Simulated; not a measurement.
With plane-wave PAW r²SCAN, GaAs in the wurtzite structure (P6_3mc) relaxes to a = 3.993 Å, c = 6.584 Å. Ga has 4 nearest neighbours from 2.45 Å (tetrahedral); As has 4 nearest neighbours from 2.45 Å (tetrahedral).

It is gapped at this level: 0.98 eV (direct). The valence maximum lies at Γ and the conduction minimum at Γ. The screened hybrid HSE06 puts the gap at 1.36 eV. Gap from r²SCAN with spin–orbit coupling: 0.87 eV. The electron mass is 0.050, 0.059, 0.059 mₑ (principal values).

The bulk modulus is 72.1 GPa. The relaxed-ion elastic constants in GPa are C11 = 142, C12 = 45.2, C13 = 27.9, C33 = 165, C44 = 38.6. The elastic constants imply a Debye temperature near 348 K. Perturbation theory gives ε∞ = 10.9 (xx = yy), 11.3 (zz). Letting the ions move raises it to ε0 = 12.7 (xx = yy), 13.3 (zz). Born charges are Ga +2.08, As -2.08 e. Without the LO–TO term the highest mode at Γ lies at 266 cm⁻¹. Bader charges are Ga +0.78, As -0.78 e.

The first step of the workflow began from a Materials Project structure, measured or hypothetical; the Crystallography Open Database copy checked does not list it. It is not the phase usual at ambient conditions (space group No. 216). The r²SCAN relaxation kept the symmetry of its start; its stability against distortions is not shown here. Scalar-relativistic: spin–orbit coupling is off unless named, which matters more the heavier the elements.

Potentials: the earlier of the program's two PAW sets. The files were generated under PBE; for other functionals the program regenerates the frozen cores, and for LDA and PBEsol the local potential too.
